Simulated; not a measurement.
Input:

Relaxed Ca(MgBi)$_{2}$ (space group P-3m1):

```yaml
crystal:
  lattice:
    - [4.73465, 0.00000, 0.00000]
    - [-2.36733, 4.10033, 0.00000]
    - [0.00000, 0.00000, 7.59767]
  atoms:
    - { symbol: Ca, position: [0.00000, 0.00000, 0.00000] }
    - { symbol: Mg, position: [0.66667, 0.33333, 0.37108] }
    - { symbol: Mg, position: [0.33333, 0.66667, 0.62892] }
    - { symbol: Bi, position: [0.33333, 0.66667, 0.23711] }
    - { symbol: Bi, position: [0.66667, 0.33333, 0.76289] }
```

In each cell atom 1 (Ca, nearest neighbour Bi at 3.274 Å; its periodic images, 4.7 Å or more away, move with it) moves by s·(0.723, -0.417, 0.550) (towards the nearest neighbour), the rest being held.

Computed with PBEsol (plane waves to 420 eV, PAW, scalar-relativistic). k mesh 9×9×5 (Γ-centred), Fermi-Dirac smearing 0.05 eV. E stands for the smeared free energy. Left out: 2 of 11 points, with atoms too close for the PAW data. Ca(MgBi)2 was relaxed with its symmetry unable to fall. Spin-orbit coupling is left out, though Bi is heavy. The zero of ΔE is the undisplaced structure.

The scan covers s from -0.784 to 0.784 Å in 9 points.

Problem. Is the energy the same for equal positive and negative displacements?

Solution. Even: the same for both signs. With its periodic images moving along, the atom's site symmetry in this cell is -3m..

Problem. What is the energy change at s = 0.784 Å?

Solution. 1491 meV/cell.

Problem. What force acts on the atom along the line at s = -0.784 Å?

Solution. 5.61 eV/Å.

Problem. What is the force constant k = d²E/ds² of this move at s = 0?

Solution. 2.83 eV/Å².

(A displaced cell: forces are minus the slopes of the energy, force constants its curvatures, and phonons follow from these.)
